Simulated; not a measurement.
## ³⁷Cl NMR of the central transition in Ba6LiNb2IrCl2O12

Cell: a computed structure from the Materials Project (it need not be an observed phase).

```cif
data_Ba6LiNb2IrCl2O12
_symmetry_space_group_name_H-M 'Cm'
_symmetry_Int_Tables_number 8
_cell_length_a 11.0824
_cell_length_b 5.8886
_cell_length_c 15.0506
_cell_angle_alpha 90.000
_cell_angle_beta 94.133
_cell_angle_gamma 90.000
loop_
_atom_site_label
_atom_site_type_symbol
_atom_site_symmetry_multiplicity
_atom_site_Wyckoff_symbol
_atom_site_fract_x
_atom_site_fract_y
_atom_site_fract_z
Ba1 Ba 2 a 0.6931 0.0000 0.6224
Ba2 Ba 2 a 0.6844 0.0000 0.2038
Ba3 Ba 2 a 0.3431 0.0000 0.3583
Ba4 Ba 2 a 0.3474 0.0000 0.0736
Ba5 Ba 2 a 0.6427 0.0000 0.9418
Ba6 Ba 2 a 0.2869 0.0000 0.8021
Li Li 2 a 0.5004 0.0000 0.7277
Nb8 Nb 2 a 0.9969 0.0000 0.1854
Nb9 Nb 2 a 0.9918 0.0000 0.8148
Ir Ir 2 a 0.9943 0.0000 0.9954
Cl11 Cl 2 a 0.3599 0.0000 0.5902
Cl12 Cl 2 a 0.6952 0.0000 0.4170
O13 O 4 b 0.5606 0.7358 0.0885
O14 O 4 b 0.4078 0.7421 0.2365
O15 O 4 b 0.5805 0.7372 0.7498
O17 O 2 a 0.1479 0.0000 0.2541
O18 O 4 b 0.4326 0.2529 0.9035
O19 O 2 a 0.8401 0.0000 0.7484
O21 O 2 a 0.1478 0.0000 0.9229
O24 O 2 a 0.8437 0.0000 0.0727
```

One atom of each set is listed; the run and its k-mesh use a cell of 24 atoms with edges of 6.27, 6.27, 15.05 Å.

Method: Kohn–Sham DFT, r2SCAN, plane waves and PAW, scalar-relativistic, 500 eV cutoff, Γ-centred 5×5×2 k-points, Fermi–Dirac smearing 0.02 eV.

³⁷Cl has I = 3/2 and Q = -63.93 mb (Pyykkö 2018); at 14.1 T its Larmor frequency is ν₀ = 49.0 MHz. Only the quadrupole interaction is simulated: positions count from each site's isotropic chemical shift, and shift anisotropy, dipolar and J coupling are left out, though they dominate static lines narrower than about 10 kHz.

(1) What does the ³⁷Cl spectrum (static powder) show for each site?

Answers

(1) 

```csv
site,first shell,C_Q (MHz),η,P_Q (MHz),δ_QIS (ppm),breadth (kHz)
Cl11,1 Li at 2.50 Å; also 1 Ba at 3.35 Å,2.68,0.49,2.79,-81.0,27.6
Cl12,5 Ba at 3.09–3.94 Å,-0.757,0.75,0.824,-7.06,2.55
```

δ_QIS = −(ν_Q²/30ν₀²)[I(I+1) − 3/4](1 + η²/3) × 10⁶ ppm with ν_Q = 3|C_Q|/[2I(2I−1)]; it falls as 1/B₀² in ppm, and the breadth as 1/B₀ in kHz.

The largest force is 0.8 eV/Å, so the atoms aren't at the calculated equilibrium and relaxing them would move these values. Without spin–orbit coupling (the program notes it for Ba) the gradients can shift by some per cent, and by up to a factor of two, as the program warns.

The run took 4.4 min of wall time (8.8 min of CPU time) and 2.5 GiB at its peak, on 2 threads of Arm Neoverse V2 (aarch64; 28 cores open to the job, memory cap 5.0 GiB, no GPU), a shared host with a load of 0.8 a core.
